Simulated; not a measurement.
CoPt (L1₀ or tetragonal B2, P4/mmm), DFT-r²SCAN with PAW potentials, all energies at zero smearing, with the estimated change up to a 700 eV cutoff added, with one set of potentials and settings (totals compare only within such a set). Cell of 2 atoms (1 Co, 1 Pt): -17668.618 eV.

| element | reference phase | E (eV/atom) |
|---|---|---|
| Co | Fm-3m, 1 atoms in the cell, spin-polarised | -5131.5584 |
| Pt | Fm-3m, 1 atoms in the cell | -12536.7848 |

Formation energy per atom, worked out: (-17668.618 − 1×(-5131.5584) − 1×(-12536.7848))/2 = -0.138 eV/atom (-13 kJ per mol of atoms), at 0 K, without zero-point energy or fitted corrections.

The cell was relaxed with r²SCAN under the symmetry of its start. Spin order of the final state: ferromagnetic, chosen from 5 collinear starts compared on coarse meshes (ties went to the first, and starts can fall back to one state), not a proven ground state. Textbook magnetic order: ferromagnetic. Other orbital occupations within this spin state were not tried. The references are the lowest solids computed at this level, not always the standard phases. Spin–orbit coupling is left out wherever it is not named.

Potentials: the later of the program's two PAW sets.
